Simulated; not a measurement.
Starting cell, CdI2 (CdI2 type):

```xyz
3
Lattice="4.2465 0.0000 0.0000 -2.1233 3.6776 0.0000 0.0000 0.0000 6.8962" Properties=species:S:1:pos:R:3 pbc="T T T"
Cd     0.0000     0.0000     0.0000
I      0.0000     2.4517     1.7198
I      2.1233     1.2259     5.1764
```

In this cell atom 2 (I, nearest neighbour Cd at 2.995 Å; its periodic images, 4.2 Å or more away, move with it) is moved by s along Cartesian [110], unit vector (0.707, 0.707, 0.000); all other atoms and the cell stay fixed.

Calculation: r2SCAN+rVV10 (plane waves to 500 eV, PAW, scalar-relativistic). k mesh 7×7×4 (Γ-centred), Fermi-Dirac smearing 0.05 eV. Energies are smeared free energies. CdI2 was relaxed with its symmetry unable to fall. Spin-orbit coupling is left out, though I is heavy. The zero of ΔE is the undisplaced structure.

```csv
s (Å),ΔE (meV/cell)
-0.900,419
-0.720,277
-0.540,withheld
-0.360,74
-0.180,19
0.000,0
0.180,23
0.360,106
0.540,276
0.720,572
0.900,1045
```

Question: Fit a polynomial form (powers 2, 3, 4) to the given rows and predict ΔE at s = -0.540.

Answer: Least squares on the 10 given rows: ΔE = (649.8)·s² + (421.2)·s³ + (314.7)·s⁴, in meV/cell with s in Å; root-mean-square residual 5.9 meV/cell. At -0.540 the fit gives 150 meV/cell; the calculation gives 160 meV/cell, so the interpolation is off by -10 (-6.2 %). The quadratic term alone would give 189 meV/cell.

(A displaced cell: forces are minus the slopes of the energy, force constants its curvatures, and phonons follow from these.)
